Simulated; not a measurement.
SnSe:
Space group F-43m (No. 216); a = b = c = 6.7273 Å, α = β = γ = 90.00°

| atom | site | symmetry | x | y | z |
|---|---|---|---|---|---|
| Se | 4d | -43m | 0.7500 | 0.7500 | 0.7500 |
| Sn | 4a | -43m | 0.0000 | 0.0000 | 0.0000 |
(The calculation used a cell of 2 atoms; values per cell refer to that cell.)

Relaxed with r²SCAN. DFT-r²SCAN with PAW potentials gives next to no gap: the conduction level at X lies only 0.05 eV above the valence maximum.

Question: What gap does HSE06 give on the same cell (PAW)?

Answer: 0.30 eV. The hybrid was solved on a coarser mesh and at special points; the gap given is the minimum over both. On such a mesh it can open a false gap in a semimetal.

```json
[
 {"k": "Γ", "v1 r²SCAN": "-2.55", "c1 r²SCAN": "1.55", "v1 HSE06": "?", "c1 HSE06": "?"},
 {"k": "X", "v1 r²SCAN": "-0.69", "c1 r²SCAN": "0.05", "v1 HSE06": "-0.74", "c1 HSE06": "0.30"},
 {"k": "L", "v1 r²SCAN": "-2.26", "c1 r²SCAN": "2.34", "v1 HSE06": "?", "c1 HSE06": "?"},
 {"k": "W", "v1 r²SCAN": "0.00", "c1 r²SCAN": "1.76", "v1 HSE06": "?", "c1 HSE06": "?"},
 {"k": "K", "v1 r²SCAN": "-0.54", "c1 r²SCAN": "1.26", "v1 HSE06": "?", "c1 HSE06": "?"}
]
```

Question: Top valence (v1) and lowest conduction level (c1) in eV from each method's valence maximum (which need not be a listed point): supply the withheld HSE06 values.

Answer: 
- W, v1 HSE06: 0.00
- W, c1 HSE06: 2.04
- L, v1 HSE06: -2.39
- L, c1 HSE06: 2.68
- Γ, v1 HSE06: -2.71
- Γ, c1 HSE06: 1.87
- K, v1 HSE06: -0.54
- K, c1 HSE06: 1.54

Cost on shared cores: the r²SCAN run (SCF on a 11×11×11 mesh, then bands and DOS) very roughly 60 core-seconds, the HSE06 run (SCF on 5×5×5, then a few points) roughly 90 core-seconds; the tasks are unlike.

The start of the workflow was typed in or built on a structure type; neither database checked (COD, Materials Project) lists it. It is not the phase usual at ambient conditions (space group No. 62). The r²SCAN relaxation kept the symmetry of its start. At this level the phase is mechanically unstable. A nearly closed gap can be real or an error of a semilocal functional. Scalar-relativistic: spin–orbit coupling is off unless named, which matters more the heavier the elements.

Potentials: the earlier of the program's two PAW sets. The files were generated under PBE; for other functionals the program regenerates the frozen cores, and for LDA and PBEsol the local potential too.
